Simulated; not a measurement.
An input:

Input:
```yaml
crystal:
  lattice:
    - [2.1302804137, 1.2299179703, 8.1064631181]
    - [-2.1302804137, 1.2299179703, 8.1064631181]
    - [0.0, -2.4598359406, 8.1064631181]
  atoms:
    - { symbol: Sc, position: [0.0, 0.0, 0.0] }
    - { symbol: Tl, position: [0.5, 0.5, 0.5] }
    - { symbol: Te, position: [0.734128418, 0.734128418, 0.734128418] }
    - { symbol: Te, position: [0.265871582, 0.265871582, 0.265871582] }
kpoints:
  mp_grid: { grid: [8, 8, 8] }
  band_path:
    path:
      - [[0.0, 0.0, 0.0], [0.5, 0.5, 0.5], [0.8179872267, 0.1820127733, 0.5]]  # Γ-T-H_2
      - [[0.5, -0.1820127733, 0.1820127733], [0.5, 0.0, 0.0], [0.0, 0.0, 0.0], [0.3410063867, -0.3410063867, 0.0]]  # H_0-L-Γ-S_0
      - [[0.6589936133, 0.0, 0.3410063867], [0.5, 0.0, 0.5], [0.0, 0.0, 0.0]]  # S_2-F-Γ
      - [VBM, CBM]
    npoints: 16
hamiltonian:
  xc: r2scan
  pseudopotentials: { kind: paw }
scf:
  n_extra_bands: 8
  convergence: { dr2_threshold: 0.0000000001 }
  occupations: { method: fixed }
checkpoint: { write: static.run }
output:
  forces: true
  stress: true
  eigenvalues: true
  cutoff_correction: 700 eV
  dos:
    e_range: [-15.0, 12.0]
    de: 0.05
    nscf_kmesh: { grid: [12, 12, 12] }
    projected: { site_lists: { cell: [Sc, Te, Tl] } }
```

Task: How many symmetry operations and irreducible k-points will the run report?

Result: 12 operations, 65 of 512 k-points.

Task: With a cutoff of 500 eV, how many plane waves at Γ?

Result: 3209.

It took very roughly 2.0 core-minutes on shared server cores.

Space group R-3m. The first step of the workflow began from a Materials Project structure, measured or hypothetical; the Crystallography Open Database copy checked does not list it. Its standing as an ambient phase is unchecked. The cell was relaxed with r²SCAN under the symmetry of its start; whether a distortion lowers the energy is not shown. The run is not spin-polarised. Scalar-relativistic: spin–orbit coupling is off unless named, which matters more the heavier the elements.

Potentials: the later of the program's two PAW sets.

The program is a plane-wave DFT code.
